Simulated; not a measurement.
An input:

Input:
```yaml
crystal:
  lattice:
    - [2.2453129161, 1.2963320166, 3.8377662356]
    - [-2.2453129161, 1.2963320166, 3.8377662356]
    - [0.0, -2.5926640331, 3.8377662356]
  atoms:
    - { symbol: Bi, position: [0.2370363344, 0.2370363344, 0.2370363344] }
    - { symbol: Bi, position: [0.7629636656, 0.7629636656, 0.7629636656] }
kpoints:
  mp_grid: { grid: [11, 11, 11] }
basis: { xc_grid: 2 }
hamiltonian:
  xc: lda
  pseudopotentials: { kind: paw }
scf:
  occupations: { method: gaussian, width: 0.1 }
relax:
  f_tol: 0.01
  max_steps: 60
  cell: { stress_tol: 0.008 }
output: { eigenvalues: true }
```

Task: How many symmetry operations and irreducible k-points will the run report?

Result: 12 operations, 146 of 1331 k-points.

Task: With a cutoff of 420 eV, how many plane waves at Γ?

Result: 1309.

It took roughly 50 core-seconds on shared server cores.

Space group R-3m (A7 (α-As type)). Symmetry was held in the LDA relaxation. Scalar-relativistic: spin–orbit coupling is off unless named, which matters more the heavier the elements.

Potentials: the later of the program's two PAW sets.

The program is a plane-wave DFT code.
